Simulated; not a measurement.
BiPt (NiAs type)

```
BiPt
1.0
    4.42671     0.00000     0.00000
   -2.21335     3.83364     0.00000
    0.00000     0.00000     5.57471
Bi Pt
2 2
Direct
  0.33333   0.66667   0.25000
  0.66667   0.33333   0.75000
  0.00000   0.00000   0.50000
  0.00000   0.00000   0.00000
```

In each cell atom 1 (Bi, nearest neighbour Pt at 2.911 Å; its periodic images, 4.4 Å or more away, move with it) moves by s·(-0.760, 0.439, -0.479) (towards the nearest neighbour), the rest being held.

Method: PBE (plane waves to 420 eV, PAW, scalar-relativistic). k mesh 10×10×7 (Γ-centred), Fermi-Dirac smearing 0.05 eV. With partly filled bands, energies and forces of such displacements shift with the k mesh and the smearing. F∥ is the force on the atom along that direction. BiPt is run without spin polarisation. BiPt was relaxed with its symmetry unable to fall. Spin-orbit coupling is left out, though Bi and Pt are heavy.

```
s (Å)   F∥ (eV/Å)
------  ---------
-0.580      2.841
-0.464      2.242
-0.348      1.677
-0.232      1.124
-0.116      0.574
0.000       0.000
0.116      -0.669
0.232      -1.540
0.348      -2.772
0.464      -4.617
0.580      -7.470
```

What is the force constant k = d²E/ds² of this move at s = 0?

5.23 eV/Å². The forces along the line at the two nearest points give (0.574 − (-0.669)) / (2·0.116) = 5.36 eV/Å²; the next pair corrects for the finite step.

(A displaced cell: forces are minus the slopes of the energy, force constants its curvatures, and phonons follow from these.)
